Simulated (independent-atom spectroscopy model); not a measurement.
Calculated core-loss signals from Born partial cross sections, each subshell integrated from its own tabulated edge; fine structure, white lines and giant resonances are missing. Listed are K, p, d and f edges from 35 to 3200 eV; where a pair is split by more than 0.35 of the window only the lower edge is given, and overlap of windows is ignored. Conditions: 100 keV beam, collection semi-angle 10 mrad, window 50 eV.

Task: Every element of the compound shows at least one peak. Which elements are present, and in what ratio?

| edge (eV) | relative intensity |
| --- | --- |
| 75 | 100.0 |
| 532 | 4.3 |
| 933 | 2.1 |

In this model the signal per atom, relative to the largest, is 1.00 for the peak at 75, 0.0430 for the peak at 532.

Result: CuO. Assignments: 75 Cu M2,3, 532 O K, 933 Cu L3. Intensity over signal per atom gives Cu 100.0/1.00 ≈ 100, O 4.3/0.0430 ≈ 100, in the ratio 1 : 1.
